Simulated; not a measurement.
Input:

Input:
```yaml
crystal:
  lattice:
    - [0.0, 2.4495033294, 2.4495033294]
    - [2.4495033294, 0.0, 2.4495033294]
    - [2.4495033294, 2.4495033294, 0.0]
  atoms:
    - { symbol: Be, position: [0.5, 0.5, 0.5] }
    - { symbol: Be, position: [0.75, 0.75, 0.75] }
kpoints:
  mp_grid: { grid: [14, 14, 14] }
basis: { xc_grid: 2 }
hamiltonian:
  xc: pbe
  pseudopotentials: { paw: { folder: ./paw }, kind: paw }
scf:
  occupations: { method: gaussian, width: 0.1 }
relax:
  f_tol: 0.01
  max_steps: 60
  cell: { stress_tol: 0.015 }
output: { eigenvalues: true }
```

Output (shortened):

```
Pseudopotential: Be, paw, valence charge 2
Functional definition: PBE
Crystal: 2 atoms, lattice volume = 29.394 Å³
Basis set: ecut = 420 eV, 561 PW (Γ), exchange–correlation on 48×48×48 points (8 copies of the dense FFT grid, shifted against one another)
Bands: 6, of which v1, the nominal top of the filled ones, is band 2 counted from 1 (1 counted from 0)
Symmetry: 48 space group operations
Space group: Fd-3m (ITA 227), of the structure as read, at distance tolerance 3.1e-5 Å
k-points: 104 of 2744
SCF iter   1: F=—  HF=-182.281091 eV  |F-HF|=—  |Δ(HF+E_count)|=         —  Δρ=1.09e-2  dr2=4.52e-2  ethr=3.10e-3  ⟨swp⟩=5.0  Hψ=5657  notcnv=0
preconditioner: auto → none
SCF iter   2: F=—  HF=-182.259336 eV  |F-HF|=—  |Δ(HF+E_count)|=   2.18e-2  Δρ=4.71e-3  dr2=7.41e-3  ethr=1.13e-3  ⟨swp⟩=1.8  Hψ=1656  notcnv=0  defer=16
SCF iter   3: F=—  HF=-182.255150 eV  |F-HF|=—  |Δ(HF+E_count)|=   4.19e-3  Δρ=3.49e-4  dr2=1.64e-5  ethr=1.85e-4  ⟨swp⟩=2.0  Hψ=800  notcnv=0  defer=17
SCF iter   4: F=—  HF=-182.255160 eV  |F-HF|=—  |Δ(HF+E_count)|=   9.30e-6  Δρ=2.57e-5  dr2=2.63e-7  ethr=4.10e-7  ⟨swp⟩=2.0  Hψ=807  notcnv=0  defer=17
SCF iter   5: F=-182.255160 eV  HF=-182.255160 eV  |F-HF|=1.71e-10  |Δ(HF+E_count)|=   7.57e-8  Δρ=1.22e-6  dr2=1.94e-10  ethr=2.50e-9  ⟨swp⟩=5.7  Hψ=3276  notcnv=0
SCF 1 converged in 5 iterations: F = -182.255160 eV  dr2 = 1.94e-10
relax step   1: F+E_penalty+E_count = -182.25515967 eV  Δ(F+E_penalty+E_count) = +0.000e0 eV  max|allowed force component| = 5.782e-18 eV/Å  Δτ_max = 0.0000 Å  P = -0.010 GPa  Ω = 29.394 Å³  (5 SCF iters, dr2 threshold 1.00e-7 eV, accepted)
Crystal: 2 atoms, lattice volume = 29.394 Å³
iter 1 solved again at ethr=4.39e-9 eV; its pass at ethr=3.10e-3 eV (dr2=1.76e-7 eV) is discarded
SCF iter   1: F=—  HF=-182.255156 eV  |F-HF|=—  |Δ(HF+E_count)|=         —  Δρ=1.51e-6  dr2=4.24e-10  ethr=4.39e-9  ⟨swp⟩=3.4  Hψ=7680  notcnv=0
preconditioner: auto → none
SCF iter   2: F=—  HF=-182.255160 eV  |F-HF|=—  |Δ(HF+E_count)|=   3.99e-6  Δρ=7.87e-7  dr2=9.50e-11  ethr=1.06e-11  ⟨swp⟩=2.9  Hψ=1019  notcnv=0
SCF iter   3: F=—  HF=-182.255160 eV  |F-HF|=—  |Δ(HF+E_count)|=  5.73e-11  Δρ=4.14e-7  dr2=2.37e-11  ethr=2.38e-12  ⟨swp⟩=1.0  Hψ=624  notcnv=0
SCF iter   4: F=-182.255160 eV  HF=-182.255160 eV  |F-HF|=8.53e-14  |Δ(HF+E_count)|=  2.67e-11  Δρ=2.48e-8  dr2=2.41e-13  ethr=1.00e-12  ⟨swp⟩=3.0  Hψ=2167  notcnv=0
SCF 2 converged in 4 iterations: F = -182.255160 eV  dr2 = 2.41e-13
relax step   2: F+E_penalty+E_count = -182.25515967 eV  Δ(F+E_penalty+E_count) = -1.779e-11 eV  max|allowed force component| = 6.939e-18 eV/Å  Δτ_max = 0.0000 Å  P = -0.010 GPa  Ω = 29.394 Å³  stress off target by 9.84e-3 GPa  SCF on the basis re-selected at …
basis re-selected at this cell: Δ(F+E_penalty+E_count) = -1.779e-11 eV, ΔP = +0.000 GPa vs the last step
the relaxation is at rest under the 48 symmetry operations that the run kept from its start: a minimum is not shown …
SCF converged after 4 iterations
Stability not checked: this state was not tested for a lower state beside it, because too few of the mixer's solves of this state at the end of the SCF gave a …
Free energy (F): -182.255160 eV
Harris-Foulkes:  -182.255160 eV  (|F-HF|=8.53e-14)
Internal energy: -182.250343 eV  (E = F + TS)
E sigma→0 (E₀):  -182.252751 eV
Entropy (-TS):   -0.004817 eV (-2.408 meV/atom)
Fermi energy:    2.365048 eV
--- Per-component energies (eV) ---
  E_band       = -1.754844
  E_kinetic    = 32.531182
  E_local      = -8.981838  (includes V_loc(G=0)·N_el)
  E_nonlocal   = 10.320735
  E_hartree    = 1.585231
  E_xc         = -36.219805
  E_vxc        = -35.388096  (∫ρ·V_xc dr)
  E_paw        = -118.152206  (= ΣΔE_a)
  E_vpaw       = -3.407288  (= ΣTr[D̂ρ^β])
  E_aug_tail   = -0.000001  (compensation charges beyond the density's cutoff)
  E_ewald      = -63.333641
  E_smearing   = -0.004817  (= −TS)
  E_closure    = 0.000000  (closes the sum)
  Σ components = -182.255160   (vs F -182.255160, Δ=0.00e0)
  [band-id]    e_kinetic+e_local+e_nonlocal+2·e_hartree+e_vxc+e_vpaw+e_augmentation_tail = -1.754845   (vs E_band -1.754844, Δ=-1.05e-6)
--- Forces (eV/Å), atoms counted from 1 ---
  atom   1  Be     0.00000000     0.00000000     0.00000000
  atom   2  Be     0.00000000     0.00000000     0.00000000
  max |Σ_I F_I| component: 4.63e-18 eV/Å
--- Stress (GPa, compression-positive) ---
       -0.009840       0.000000       0.000000
        0.000000      -0.009840       0.000000
        0.000000       0.000000      -0.009840
  P = ⅓ Tr σ = -0.0098 GPa (-0.098 kbar)
--- Band table (eV; the first three rows and the last of 104) ---
  k-point 0: bands = ["-4.9151", "7.1279", "7.1279", "7.1279", "9.6642", "9.6642"]
  k-point 1: bands = ["-4.8384", "6.4898", "6.9511", "6.9511", "9.8944", "9.8944"]
  k-point 2: bands = ["-4.6084", "5.2286", "6.5716", "6.5716", "10.3876", "10.3876"]
  k-point 103: bands = ["0.6525", "0.6525", "1.6605", "1.6605", "11.4324", "11.4324"]
--- Relaxed structure (1 steps of the walk, 1 accepted, 1 SCFs on fresh bases) ---
  F+E_penalty+E_count = -182.25515967 eV   max|allowed force component| = 6.939e-18 eV/Å   (the final SCF, on the basis selected at the relaxed cell)
  cell:  # Å, volume = 29.3944 Å³
    - [0.0, 2.4495033294, 2.4495033294]
    - [2.4495033294, 0.0, 2.4495033294]
    - [2.4495033294, 2.4495033294, 0.0]
  atoms:
    - { symbol: Be, position: [0.5, 0.5, 0.5] }
    - { symbol: Be, position: [0.75, 0.75, 0.75] }
```

Cost: roughly 2.4 core-seconds on shared cores.

The start of the workflow was typed in or built on a structure type; neither database checked (COD, Materials Project) lists it. It is not the phase usual at ambient conditions (space group No. 194). Symmetry was held in the PBE relaxation; its stability against distortions is not shown here.

Potentials: the earlier of the program's two PAW sets.

The program is a plane-wave DFT code.
